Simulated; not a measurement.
## Li6TeO6: reading a single point

```
O Li Te
1.0
     3.92537    2.26631    2.30120
    -3.92537    2.26631    2.30120
     0.00000   -4.53263    2.30120
O Li Te
6 6 1
Direct
  0.93660 0.22120 0.31980
  0.31980 0.93660 0.22120
  0.22120 0.31980 0.93660
  0.06340 0.77880 0.68020
  0.68020 0.06340 0.77880
  0.77880 0.68020 0.06340
  0.59120 0.29410 0.08760
  0.08760 0.59120 0.29410
  0.29410 0.08760 0.59120
  0.40880 0.70590 0.91240
  0.91240 0.40880 0.70590
  0.70590 0.91240 0.40880
  0.00000 0.00000 0.00000
```

Single point with r2SCAN, no spin polarisation. Cutoff 500 eV, PAW datasets, 5×5×5 Γ-centred k mesh, fermi-dirac filling (width 0.1 eV).

Q: Where is the largest force?

A: The largest is on O2 (and as large on other atoms): 0.59 eV/Å, components (0.48, -0.09, 0.33). It makes 176° with the line to a nearest neighbour, Te13 at 1.91 Å, pointing away from it.

Q: Is the cell too large or too small?

A: The pressure is 3.3 GPa (compression positive), so with the atoms held at these fractions the cell would first expand.

Q: Which orbitals make up the band edges?

A: Within 0.7 eV of the edges, the states project mainly on O p (98 %) below the gap and on Li s (32 %), O p (25 %) and O s (21 %) above it.

Q: Metal or insulator? Give the gap.

A: The gap is 4.15 eV, indirect (the least direct gap found is 4.38 eV).

Origin: a database entry at a rescaled volume. 

Time and hardware: the run behind this (13 atoms in its input) took 1.9 min on one thread (processor not recorded). The program was a development build.
